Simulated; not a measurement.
As:
```yaml
crystal:
  lattice:
    - [3.62047, 0.00000, 0.00000]
    - [0.00000, 4.77248, 0.00000]
    - [0.00000, 0.00000, 31.00000]
  atoms:
    - { symbol: As, position: [0.00000, 0.92525, 0.53806] }
    - { symbol: As, position: [0.50000, 0.42525, 0.46194] }
    - { symbol: As, position: [0.50000, 0.57475, 0.53806] }
    - { symbol: As, position: [0.00000, 0.07475, 0.46194] }
```
The layer is periodic in x and y and isolated along z.

Relaxed with r²SCAN+D4. Special points in fractions of this cell's reciprocal vectors: Γ (0.000, 0.000, 0.000); X (0.500, 0.000, 0.000); S (0.500, 0.500, 0.000); Y (0.000, 0.500, 0.000).

List the band energies nearest the valence-band maximum at these points for plane-wave PAW r²SCAN+D4 with spin–orbit coupling.

In eV from the valence-band maximum; about four levels below and three above (degenerate sets whole), none deeper than 8.9 eV; points with the same levels are listed once.

| k | below | above |
|---|---|---|
| Γ | -1.14 -1.14 0.00 0.00 | 1.07 1.07 2.45 2.45 |
| X | -1.81 -1.81 -1.81 -1.81 | 1.54 1.54 1.54 1.54 |
| S | -1.38 -1.38 -1.26 -1.26 | 2.85 2.85 2.93 2.93 |
| Y | -0.72 -0.72 -0.72 -0.72 | 1.93 1.93 1.93 1.93 |

Space group Pmna (puckered, black-phosphorus type, non-polar). The layer was typed in or built on a layer type; whether it exists free-standing was not checked. The r²SCAN+D4 relaxation kept the symmetry of its start; whether a distortion lowers the energy is not shown.

Potentials: the later of the program's two PAW sets.
